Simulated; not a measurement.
Field gradients at the nuclei in Li4ZrO4

The cell is a Materials Project structure (computed, not necessarily an observed phase), taken as it stands.

Space group Cmcm (No. 63); a = 8.2923, b = 7.4801, c = 6.4622 Å.

```csv
site,Wyckoff,site symmetry,x,y,z
Li1,8e,2..,0.8435,0.0000,0.0000
Li3,8g,..m,0.6417,0.2402,0.2500
Zr,4c,m2m,0.5000,0.1543,0.7500
O11,8g,..m,0.7087,0.9819,0.2500
O13,8f,m..,0.5000,0.7020,0.5110
```

One atom of each set is listed; the run and its k-mesh use a cell of 18 atoms with edges of 5.58, 5.58, 6.46 Å.

Method: Kohn–Sham DFT, r2SCAN, plane waves and PAW, scalar-relativistic, 500 eV cutoff, Γ-centred 4×4×3 k-points, Fermi–Dirac smearing 0.02 eV.

V_zz is the principal component of the electric field gradient with the largest magnitude, η = (V_xx − V_yy)/V_zz and C_Q = eQV_zz/h. ν_Q = 3|C_Q|/[2I(2I − 1)].

Li-7: I = 3/2, Q = -40.10 mb; 91Zr: I = 5/2, Q = -176.0 mb; 17O: I = 5/2, Q = -25.58 mb. Q values from Pyykkö, Mol. Phys. 116, 1328 (2018).

Q: Which values are expected at the nuclei?

A: 

```json
{"site": "Li1", "atoms": "4", "first shell": "4 O at 1.97–1.99 Å", "C_Q (MHz)": "-0.098", "η": "0.62", "ν_Q (MHz)": "0.049"}
{"site": "Li3", "atoms": "4", "first shell": "4 O at 1.99–2.19 Å; also 1 Li at 2.35 Å", "C_Q (MHz)": "-0.182", "η": "0.37", "ν_Q (MHz)": "0.091"}
{"site": "Zr", "atoms": "2", "first shell": "4 O at 2.00–2.01 Å", "C_Q (MHz)": "-33.7", "η": "0.21", "ν_Q (MHz)": "5.05"}
{"site": "O11", "atoms": "4", "first shell": "4 Li at 1.97–2.19 Å, 1 Zr at 2.01 Å", "C_Q (MHz)": "-0.996", "η": "0.74", "ν_Q (MHz)": "0.149"}
{"site": "O13", "atoms": "4", "first shell": "4 Li at 1.99 Å, 1 Zr at 2.00 Å", "C_Q (MHz)": "0.697", "η": "0.15", "ν_Q (MHz)": "0.105"}
```

At this cell the principal stresses reach 5 GPa in size with r2SCAN, which can matter for small gradients. The largest force is 0.5 eV/Å, so the atoms aren't at the calculated equilibrium and relaxing them would move these values. Without spin–orbit coupling (the program notes it for Zr) the gradients can shift by some per cent, and by up to a factor of two, as the program warns. With these PAW files V_zz is typically within 2 to 3 % of all-electron values, but misses above 10 % occur on Li.

Hardware: 1 thread of Arm Neoverse V1 (aarch64; 8 cores open to the job, memory cap 2.5 GiB, no GPU), a shared host with a load of 0.4 a core. Wall time 39 s, CPU time 40 s, peak memory 0.94 GiB.
